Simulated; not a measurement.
GaN (zinc blende), computed with several functionals (plane waves, PAW). LDA, PBE and r²SCAN each relaxed their own cell. HSE06 was run on the r²SCAN cell, so the volume in its row is r²SCAN's. Much of the spread between LDA and PBE follows the volume.

| functional | V (Å³/atom) | B₀ by P(V) fit (GPa) |
|---|---|---|
| LDA | 11.05 | 202 |
| r²SCAN | 11.38 | ? |
| PBE | 11.77 | 171 |
| HSE06 | 11.38 | 198 |

### Question
Fit a straight line to ln B₀ against ln V and predict the withheld value.

### Answer
Least squares on the 3 shown rows: ln B₀ = -2.68 × ln V + (11.767), with a scatter of 3 %. For r²SCAN this gives 190. The run itself gave 196, above the line by about as much as the scatter.

All cells were relaxed under the symmetry of their starts (and spin orders); stability against distortions was not tested throughout. Spin–orbit coupling is left out wherever it is not named.

Potentials: the earlier of the program's two PAW sets. The files were generated under PBE; for other functionals the program regenerates the frozen cores, and for LDA and PBEsol the local potential too.

The program is a plane-wave DFT code.
